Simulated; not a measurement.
**PtSe₂ — electric field gradients**

The cell is a COD entry whose atoms were relaxed with PBE, the cell held.

```
CELL_PARAMETERS angstrom
3.72780 0.00000 0.00000
-1.86390 3.22837 0.00000
0.00000 0.00000 5.03130
ATOMIC_POSITIONS crystal
Pt 0.00000 0.00000 0.00000
Se 0.33333 0.66667 0.26021
Se 0.66667 0.33333 0.73979
```

Atom numbers follow the list; atoms alike are taken as one site, whose name carries the number of the first.

Level of theory: DFT, r2SCAN, plane waves and PAW, scalar-relativistic, 500 eV cutoff, Γ-centred 14×14×9 k-points, Fermi–Dirac smearing 0.05 eV.

Conventions: |V_zz| ≥ |V_yy| ≥ |V_xx|, η = (V_xx − V_yy)/V_zz, C_Q = eQV_zz/h.

```
site  atoms (order as listed)                          first shell  V_zz (10²¹ V/m²)     η  C_Q (MHz)
  Pt                        1                       6 Se at 2.52 Å              8.47  0.00          –
  Se                     2, 3  3 Pt at 2.52 Å; also 3 Se at 3.23 Å             -4.57  0.00          –
```

An axis of threefold or higher order runs through Pt and Se, so V_zz lies along it and η is zero.

Pt, Se have no stable isotope with a ground-state quadrupole moment in the table, so no C_Q is given.

With no gap above 0.1 eV, as in a metal, the gradients can converge slowly in k. Spin–orbit coupling is left out, which by the program's warning shifts gradients at and beside heavy atoms such as Pt by some per cent, and by up to a factor of two. With these PAW files V_zz is typically within 2 to 3 % of all-electron values, but misses above 10 % occur on Pt. Semilocal functionals make gaps too small and can close them, so the real compound need not be a metal.

Run time: the run behind this (3 atoms in its input) took 27 s of wall time on one thread of Intel Xeon Platinum 8488C (Sapphire Rapids), with a peak memory of 0.79 GiB. Command: `dft run input.yaml --threads 1 --pin off --max-ram 3072MiB --backend cpu --events-out ev --progress --plain --runs-dir out`. The host was shared, and the program was a development build.
